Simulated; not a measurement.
**Settings compared: CaNiGeH**

Run with:

```bash
dft run input.yaml --threads 1 --pin off --max-ram 2560MiB --backend cpu --events-out ev --progress --plain --runs-dir out
```

The input file (plane waves):

```yaml
crystal:
  lattice:
    - [4.012311, 0.0, 0.0]
    - [0.0, 4.012311, 0.0]
    - [0.0, 0.0, 7.784515]
  atoms:
    - { symbol: Ca, position: [0.25, 0.25, 0.15473] }
    - { symbol: Ca, position: [0.75, 0.75, 0.84527] }
    - { symbol: Ni, position: [0.75, 0.25, 0.5] }
    - { symbol: Ni, position: [0.25, 0.75, 0.5] }
    - { symbol: Ge, position: [0.25, 0.25, 0.65441] }
    - { symbol: Ge, position: [0.75, 0.75, 0.34559] }
    - { symbol: H, position: [0.75, 0.25, 0.0] }
    - { symbol: H, position: [0.25, 0.75, 0.0] }
  symmetry: { tolerance: 0.0003 }
kpoints:
  mp_grid: { grid: [5, 5, 3], shift: [0, 0, 0] }
magnetization:
  spin_polarized: false
scf:
  occupations: { method: fermi_dirac, width: 0.1042 }
hamiltonian:
  pseudopotentials: { kind: paw }
  xc: r2scan
basis:
  ecutwfc: 500
output:
  forces: true
  stress: true
  eigenvalues: true
  write_density: true
  write_potential: true
  elf: true
  volumetric_format: npy
```

Origin of the cell: a database entry, scaled a little.

Output of this run (shortened):

```
Pseudopotentials: kind: paw
Pseudopotential: Ca, paw, valence charge 10, recommended cutoff 500 eV (meta_gga), Ca.paw
Pseudopotential: Ni, paw, valence charge 18, recommended cutoff 500 eV (meta_gga), Ni.paw
Pseudopotential: Ge, paw, valence charge 14, recommended cutoff 500 eV (meta_gga), Ge.paw
Pseudopotential: H, paw, valence charge 1, recommended cutoff 500 eV (meta_gga), H.paw
Functional definition: r2SCAN
  exchange = r2scan_x(k0 = k0, k1 = k1, a1 = a1)
  correlation = r2scan_c
Crystal: 8 atoms, lattice volume = 125.320 Å³
Basis set: ecut = 500 eV, 3197 PW (Γ), exchange–correlation on 120×120×240 points (64 copies of the dense FFT grid, shifted against one another)
Bands: 52, of which v1, the nominal top of the filled ones, is band 43 counted from 1 (42 counted from 0)
[… 14 lines left out …]
Initial density: superposition of atomic densities (neutral atoms: chi_scale 0, normalization atom), corrected by the library's trained network
Functional: x = r2scan, c = r2scan; τ floored in thin density (d = 2e-4 eV/Å³)
SCF iter   1: F=—  HF=-23976.035503 eV  Δρ=1.88e-2  dr2=4.31e-1  dr2_τ=9.95e-2  defer=5
SCF iter   2: F=—  HF=-23976.259932 eV  Δρ=2.23e-2  dr2=4.26e-1  dr2_τ=2.53e-3  defer=19
SCF iter   3: F=—  HF=-23976.214726 eV  Δρ=6.13e-3  dr2=6.48e-2  dr2_τ=2.41e-4  defer=19
SCF iter   4: F=—  HF=-23976.205275 eV  Δρ=2.34e-3  dr2=9.21e-3  dr2_τ=1.11e-4  defer=19
SCF iter   5: F=—  HF=-23976.204214 eV  Δρ=1.46e-3  dr2=3.15e-3  dr2_τ=3.33e-5  defer=19
SCF iter   6: F=—  HF=-23976.203821 eV  Δρ=8.04e-4  dr2=9.32e-4  dr2_τ=3.21e-6  defer=19
SCF iter   7: F=—  HF=-23976.203802 eV  Δρ=5.33e-4  dr2=3.70e-4  dr2_τ=1.31e-6  defer=19
SCF iter   8: F=—  HF=-23976.203779 eV  Δρ=5.48e-5  dr2=8.33e-6  dr2_τ=9.32e-8  defer=19
SCF iter   9: F=—  HF=-23976.203770 eV  Δρ=2.39e-5  dr2=1.90e-6  dr2_τ=1.36e-8  defer=19
SCF iter  10: F=—  HF=-23976.203770 eV  Δρ=2.04e-5  dr2=6.97e-7  dr2_τ=3.46e-9  defer=19
SCF iter  11: F=-23976.203770 eV  HF=-23976.203770 eV  Δρ=4.35e-6  dr2=6.24e-8  dr2_τ=6.27e-10
SCF 1 converged in 11 iterations: F = -23976.203770 eV  dr2 = 6.24e-8
SCF converged after 11 iterations
Free energy (F): -23976.203770 eV
Harris-Foulkes:  -23976.203770 eV  (|F-HF|=2.42e-8)
Internal energy: -23976.087860 eV  (E = F + TS)
E sigma→0 (E₀):  -23976.145815 eV
Entropy (-TS):   -0.115909 eV (-14.489 meV/atom)
Fermi energy:    9.608413 eV
--- Per-component energies (eV) ---
  E_band       = -1437.265084
  E_kinetic    = 1374.210278
  E_local      = -19988.282230  (includes V_loc(G=0)·N_el)
  E_nonlocal   = 2253.800582
  E_hartree    = 8781.739234
  E_xc         = -588.662122
  E_vxc        = -784.720199  (∫ρ·V_xc dr)
  E_paw        = -9089.897909  (= ΣΔE_a)
  E_vpaw       = -1905.454278  (= ΣTr[D̂ρ^β])
  E_aug_tail   = -0.000455  (compensation charges beyond the density's cutoff)
  E_vtau       = 49.733120  (kinetic-family band-sum trace: ∫τ·v_τ [+ j·A + Jᵃ·Aᵃ] dr)
  E_ewald      = -6715.782240
  E_core_change = -3.212999  (= ΣΔE_core)
  E_smearing   = -0.115909  (= −TS)
  Σ components = -23976.203770   (vs F -23976.203770, Δ=0.00e0)
--- Forces (eV/Å), atoms counted from 1 ---
  atom   1  Ca     0.000000     0.000000    -0.136971
[… 2 lines left out …]
  atom   4  Ni     0.000000     0.000000     0.000000
  atom   5  Ge    -0.000000     0.000000    -0.185026
  atom   6  Ge     0.000000     0.000000     0.185026
  atom   7  H      0.000000     0.000000    -0.000000
  atom   8  H     -0.000000     0.000000     0.000000
  max |Σ_I F_I| component: 1.67e-16 eV/Å
--- Stress (GPa, compression-positive) ---
       -2.247071       0.000000      -0.000000
        0.000000      -2.247071       0.000000
       -0.000000       0.000000      -1.254836
  P = ⅓ Tr σ = -1.9163 GPa (-19.163 kbar)
```

The same input was run again with these changes:

1. `basis.xc_grid` default → 4; `scf.mixing.algorithm` default → broyden; `scf.mixing.beta` default → 0.3; `scf.mixing.ndim` default → 2
2. `hamiltonian.pseudopotentials` { kind: paw } → { kind: nc }
3. `accuracy` default → medium
4. `scf.max_iter` default → 1

| run | end | SCF iterations | P (GPa) | max force component (eV/Å) | moment (μB) | ΔE(σ→0) (meV/atom) |
| --- | --- | --- | --- | --- | --- | --- |
| base | converged | 11 | -1.92 | 0.185 | – | 0 |
| 1 | converged | 20 | -1.92 | 0.185 | – | 0.00 |
| 2 | converged | 12 | -23.17 | 3.008 | – | – |
| 3 | converged | 11 | -1.92 | 0.185 | – | 0.00 |
| 4 | SCF not converged | 1 | – | – | – | – |

Energies are compared only where functional, datasets, charge and starting cell are the same.

Caveats of the base run: no spin polarisation, so a magnetic state may lie lower; the k mesh is coarse if the cell is a metal.

Run 2: the cutoff lies below the datasets' advice.

The base run ran for 8.1 s on 1 thread of Intel(R) Xeon(R) 6975P-C (Granite Rapids) (shared host), peak memory 0.69 GiB, from the program's own first density.
